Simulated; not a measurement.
An unnamed-code run. Input:

Unnamed-code input:
```yaml
crystal:
  lattice:
    - [1.4546107041, 0.8398198816, 2.3792137113]
    - [-1.4546107041, 0.8398198816, 2.3792137113]
    - [0.0, -1.6796397632, 2.3792137113]
  atoms:
    - { symbol: V, position: [0.0, 0.0, 0.0] }
    - { symbol: N, position: [0.5, 0.5, 0.5] }
kpoints:
  mp_grid: { grid: [17, 17, 17] }
basis: { xc_grid: 2 }
hamiltonian:
  xc: pbe
  pseudopotentials: { kind: paw }
scf:
  occupations: { method: gaussian, width: 0.05 }
relax:
  f_tol: 0.01
  max_steps: 60
  cell: { stress_tol: 0.03 }
output: { eigenvalues: true }
```

Output (shortened):

```
Relaxation: its limit of steps is 60 (relax.max_steps)
Pseudopotentials: kind: paw
Pseudopotential: V, paw, valence charge 13
Pseudopotential: N, paw, valence charge 5
Functional definition: PBE
Crystal: 2 atoms, lattice volume = 17.439 Å³
Basis set: ecut = 420 eV, 331 PW (Γ), exchange–correlation on 40×40×40 points (8 copies of the dense FFT grid, shifted against one another)
Bands: 13, of which v1, the nominal top of the filled ones, is band 9 counted from 1 (8 counted from 0)
Symmetry: 12 space group operations
Space group: R-3m (ITA 166), of the structure as read, at distance tolerance 2.6e-5 Å
k-points: 489 of 4913
Initial wavefunctions: pseudopotential atomic-orbital guess
Eigensolver: davidson
Functional: x = pbe(κ = 0.804, μ = 0.2195149727645171), c = pbe(β = 0.06672455060314922)
all-band conjugate gradients solve this SCF's bands
automatic band count: the SCF goes on with 17 bands, as 13 were too few: the levels above may hold too much charge
SCF 1 converged in 6 iterations: F = -3298.351642 eV  dr2 = 4.93e-11
relax step   1: F+E_penalty+E_count = -3298.35164186 eV  Δ(F+E_penalty+E_count) = +0.000e0 eV  max|allowed force component| = 0.0 eV/Å  Δτ_max = 0.0000 Å  P = +0.014 GPa  Ω = 17.439 Å³  (6 SCF iters, dr2 threshold 1.00e-7 eV, accepted)
density extrapolation: transplant  |δρ|_rms = 3.707e-2 e/Å³  SAD shift = 1.595e-3 e/Å³
Crystal: 2 atoms, lattice volume = 17.439 Å³
Bands: 17, of which v1, the nominal top of the filled ones, is band 9 counted from 1 (8 counted from 0)
Initial density: handed on by an earlier stage of this run
Initial wavefunctions: those handed on with the density
SCF 2 converged in 6 iterations: F = -3298.351663 eV  dr2 = 2.73e-14
relax step   2: F+E_penalty+E_count = -3298.35166298 eV  Δ(F+E_penalty+E_count) = -2.112e-5 eV  max|allowed force component| = 0.0 eV/Å  Δτ_max = 0.0000 Å  P = +0.004 GPa  Ω = 17.439 Å³  energy of the carried Pulay correction = -1.985e-6 eV  (6 SCF iters, dr2 …
Crystal: 2 atoms, lattice volume = 17.439 Å³
Initial wavefunctions: pseudopotential atomic-orbital guess (no wavefunctions were taken with the density)
SCF 3 converged in 8 iterations: F = -3298.351660 eV  dr2 = 3.85e-16
relax step   3: F+E_penalty+E_count = -3298.35166021 eV  Δ(F+E_penalty+E_count) = +2.773e-6 eV  max|allowed force component| = 0.0 eV/Å  Δτ_max = 0.0000 Å  P = +0.004 GPa  Ω = 17.439 Å³  stress off target by 3.04e-2 GPa  SCF on the basis re-selected at this …
density extrapolation: transplant  |δρ|_rms = 3.707e-2 e/Å³  SAD shift = 2.255e-4 e/Å³
Crystal: 2 atoms, lattice volume = 17.440 Å³
SCF 4 converged in 6 iterations: F = -3298.351660 eV  dr2 = 9.35e-16
relax step   4: F+E_penalty+E_count = -3298.35165991 eV  Δ(F+E_penalty+E_count) = +3.022e-7 eV  max|allowed force component| = 0.0 eV/Å  Δτ_max = 0.0000 Å  P = +0.001 GPa  Ω = 17.440 Å³  energy of the carried Pulay correction = -6.794e-7 eV  (6 SCF iters, dr2 …
Crystal: 2 atoms, lattice volume = 17.440 Å³
SCF 5 converged in 8 iterations: F = -3298.351656 eV  dr2 = 1.61e-15
relax step   5: F+E_penalty+E_count = -3298.35165627 eV  Δ(F+E_penalty+E_count) = +3.639e-6 eV  max|allowed force component| = 0.0 eV/Å  Δτ_max = 0.0000 Å  P = +0.001 GPa  Ω = 17.440 Å³  stress off target by 1.41e-3 GPa  SCF on the basis re-selected at this …
SCF converged after 8 iterations
Stability not checked: this state was not tested for a lower state beside it, because too few of the mixer's solves of this state at the end of the SCF gave a …
Free energy (F): -3298.351656 eV
Harris-Foulkes:  -3298.351656 eV  (|F-HF|=4.55e-13)
Internal energy: -3298.349026 eV  (E = F + TS)
E sigma→0 (E₀):  -3298.350341 eV
Entropy (-TS):   -0.002630 eV (-1.315 meV/atom)
Fermi energy:    18.527114 eV
--- Per-component energies (eV) ---
  E_band       = -102.031589
  E_kinetic    = 469.760446
  E_local      = -953.010976  (includes V_loc(G=0)·N_el)
  E_nonlocal   = -1.545623
  E_hartree    = 421.038981
  E_xc         = -191.769631
  E_vxc        = -243.535283  (∫ρ·V_xc dr)
  E_paw        = -1239.377682  (= ΣΔE_a)
  E_vpaw       = -215.778459  (= ΣTr[D̂ρ^β])
  E_aug_tail   = 0.000343  (compensation charges beyond the density's cutoff)
  E_ewald      = -1803.444884
  E_smearing   = -0.002630  (= −TS)
  E_closure    = 0.000000  (closes the sum)
  Σ components = -3298.351656   (vs F -3298.351656, Δ=0.00e0)
--- Forces (eV/Å), atoms counted from 1 ---
  atom   1  V      0.00000000     0.00000000     0.00000000
  atom   2  N      0.00000000     0.00000000     0.00000000
  max |Σ_I F_I| component: 0.0 eV/Å
--- Stress (GPa, compression-positive) ---
        0.001410       0.000000       0.000000
        0.000000       0.001410       0.000000
        0.000000       0.000000      -0.000098
  P = ⅓ Tr σ = 0.0009 GPa (0.009 kbar)
  The stress holds the Pulay correction. Without it, at fixed plane waves, as pw.x and ABINIT print it: P = -0.6047 GPa
  The stress includes an estimate of the error left by incomplete SCF convergence (largest component 0.0000 GPa).
--- Band table (eV; the first three rows and the last of 489) ---
  k-point 0: bands = ["-46.8696", "-20.5003", "-20.5003", "-20.5003", "0.5426", "16.3092", "16.3093", "16.3093", "17.0003", "17.0003", "17.0003", "18.0753", "18.0753", "24.5263", "32.5894", "38.3111", "38.3112"]
  k-point 1: bands = ["-46.8671", "-20.5178", "-20.5019", "-20.5019", "0.6138", "15.7616", "15.8743", "15.8743", "17.1256", "17.1256", "17.3477", "18.4924", "18.4924", "24.7137", "32.5676", "38.2381", "38.2382"]
  k-point 2: bands = ["-46.8599", "-20.5677", "-20.5064", "-20.5064", "0.8223", "14.8192", "15.1436", "15.1437", "17.3281", "17.3281", "17.7586", "19.3329", "19.3329", "25.2031", "32.4288", "37.9682", "37.9683"]
  k-point 488: bands = ["-46.7938", "-20.9939", "-20.5587", "-20.5492", "3.2465", "9.6974", "12.4284", "12.4517", "19.0830", "19.1205", "19.9722", "23.2889", "23.5125", "25.1652", "32.6127", "33.2589", "33.5404"]
  band table: 17 of 17 bands, residual norms ≤ 1.0e-3 eV
--- Relaxed structure (3 steps of the walk, 3 accepted, 2 SCFs on fresh bases) ---
  F+E_penalty+E_count = -3298.35165627 eV   max|allowed force component| = 0.0 eV/Å   (the final SCF, on the basis selected at the relaxed cell)
to start a new deck from the relaxed geometry:
  cell:  # Å, volume = 17.4395 Å³
    - [1.4554117144871583, 0.8402823451408957, 2.3766916342351214]
    - [-1.4554117144871583, 0.8402823451408957, 2.3766916342351214]
    - [0.0, -1.6805646902817915, 2.3766916342351214]
  atoms:
    - { symbol: V, position: [0.0, 0.0, 0.0] }
    - { symbol: N, position: [0.5, 0.5, 0.5] }
```

Cost: very roughly 40 core-seconds on shared cores.

The relaxed cell is rock salt (Fm-3m) to within a small tolerance. The PBE relaxation held only the R-3m symmetry of the slightly distorted starting cell. No spin polarisation was allowed.

Potentials: the later of the program's two PAW sets.

The unnamed code is a plane-wave DFT program.
